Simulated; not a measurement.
BP in space group P6_222 (No. 180; B on 3d, P on 3c) at seven volumes, DFT-LDA with PAW potentials, shape and atoms relaxed at each. One row is withheld.

```tsv
V (Å³/atom)	P (GPa)
9.518	?
9.832	13.05
10.146	6.04
10.459	0.00
10.773	-5.23
11.087	-9.73
11.401	-13.62
```

Task: Fit the shown pressures and predict the withheld one.

Result: P = (3/2)B₀(x^(7/2) − x^(5/2))[1 + (3/4)(B′ − 4)(x − 1)] with x = (V₀/V)^(2/3). Least squares on the six rows gives V₀ = 10.459 Å³/atom, B₀ = 187 GPa, B′ = 3.92. At V = 9.518, x = 1.0649 and P = 21.21 GPa. The run itself gave 21.20 GPa.

The start of the workflow was typed in or built on a structure type; neither database checked (COD, Materials Project) lists it. It is not the phase usual at ambient conditions (space group No. 216). Symmetry was held in the LDA relaxation; of distortions, only those at the zone centre were tested.

Potentials: the later of the program's two PAW sets.
